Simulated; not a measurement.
The slice is one period of a {110} plane through atoms; its size isn't given.

Computed with PBEsol (plane waves to 420 eV, PAW, scalar-relativistic). These are valence fields of a PAW run, semicore shells included where kept as valence: close to a nucleus they are smooth pseudo fields.

```
|7777887766442211111111224466778877|
|8888777755442211000011224455777788|
|7777776644331100000000113344667777|
|6666554433221100000000112233445566|
|4444443322110000000000001122334444|
|3333332211110000000000001111223333|
|4444333322110000000000001122333344|
|5555443333221100000000112233334455|
|7766665533221111000011112233556666|
|8888776644332211000011223344667788|
|9999886655332211111111223355668899|
|9999887755332211111111223355778899|
|9999886655332211111111223355668899|
|8888776644332211000011223344667788|
|7766665533221111000011112233556666|
|5555443333221100000000112233334455|
|4444333322110000000000001122333344|
|3333332211110000000000001111223333|
|4444443322110000000000001122334444|
|6666554433221100000000112233445566|
|7777776644331100000000113344667777|
|8888777755442211000011224455777788|
|7777887766442211111111224466778877|
|6677887766442211111111224466778877|
```
Scale: ten equal steps from -1.54 (start of '0') to 0.88 (end of '9'), in the order '0123456789'. Values: log₁₀ of the valence density in e/Å³. The map has 17 points along u (two characters each, u = 0 at the left) and 24 along v (v = 0 in the bottom row). The scale is logarithmic, as a density can span decades between atoms and voids.

```
|xxxxxx999966110000000011669999xxxx|
|xxxx9999994400000000000044999999xx|
|9999999977220000000000002277999999|
|9999886633000000000000000033668899|
|4444221100000000000000000000112244|
|0000000000000000000000000000000000|
|3322222211110000000000001111222222|
|8877776655331100000000113355667777|
|9999998877442200000000224477889999|
|xxxx9999885522000000002255889999xx|
|xxxxxx998866220000000022668899xxxx|
|xxxxxx998866330000000033668899xxxx|
|xxxxxx998866220000000022668899xxxx|
|xxxx9999885522000000002255889999xx|
|9999998877442200000000224477889999|
|8877776655331100000000113355667777|
|3322222211110000000000001111222222|
|0000000000000000000000000000000000|
|4444221100000000000000000000112244|
|9999886633000000000000000033668899|
|9999999977220000000000002277999999|
|xxxx9999994400000000000044999999xx|
|xxxxxx999966110000000011669999xxxx|
|xxxxxx999966110000000011669999xxxx|
```
Scale: ten equal steps from 0.02 (start of '0') to 0.86 (end of '9'), in the order '0123456789'. Values: electron localisation function (ELF). The map has 17 points along u (two characters each, u = 0 at the left) and 24 along v (v = 0 in the bottom row). Points within 0.5 Å of a nucleus are blanked (x), as the pseudised field means little there.

Problem. Which relaxed crystal do these maps come from?
A) hypothetical YSi (rock salt)
B) SrO (rock salt)
C) hypothetical CrGe (rock salt)

Solution. B, SrO (rock salt). Atoms on the slice: O at (0.00, 0.50); Sr at (0.00, 0.00)

All were relaxed with their symmetry unable to fall. CrGe was placed on the rocksalt prototype; in this space group it isn't among the measured cells at hand, so it is a hypothetical phase, unless it forms under other conditions. Relaxed CrGe ends ferromagnetic. YSi is run without spin polarisation. YSi was placed on the rocksalt prototype; in this space group it isn't among the measured cells at hand, so it is a hypothetical phase, unless it forms under other conditions. The magnetic order is the one the run started from; other orders were not tried. (This holds for the magnetic or f-shell members.)
